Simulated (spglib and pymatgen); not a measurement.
CsHgCl3: one structure

This cell was written in a non-standard basis with a shifted origin.

```xyz
5
Lattice="7.7994 -4.0101 3.2648 6.5881 -3.3384 -1.9574 5.0292 1.7342 -0.9434" Properties=species:S:1:pos:R:3 pbc="T T T"
Cl     2.4410    -0.4813    -0.2981
Cl    12.1494    -3.2885    -0.1161
Cl     8.8553    -1.6193     0.8626
Cs     5.7351    -2.1505    -1.2768
Hg     9.6348    -4.1556     0.3556
```

Reduce this cell to its standard setting and name the space group.

Cubic, point group m-3m, Pearson symbol cP5, cubic perovskite structure; the primitive cell holds 5 atoms. Sites, in one of the equivalent choices of origin:

Space group Pm-3m (No. 221); a = b = c = 5.4028 Å, α = β = γ = 90.00°

```json
[
 {"atom": "Cs", "site": "1a", "symmetry": "m-3m", "x": "0.0000", "y": "0.0000", "z": "0.0000"},
 {"atom": "Hg", "site": "1b", "symmetry": "m-3m", "x": "0.5000", "y": "0.5000", "z": "0.5000"},
 {"atom": "Cl", "site": "3c", "symmetry": "4/mm.m", "x": "0.0000", "y": "0.5000", "z": "0.5000"}
]
```

Coordinates from mp-570591 of the Materials Project (computed, not measured). (spglib and pymatgen; tolerance 0.01 Å.)
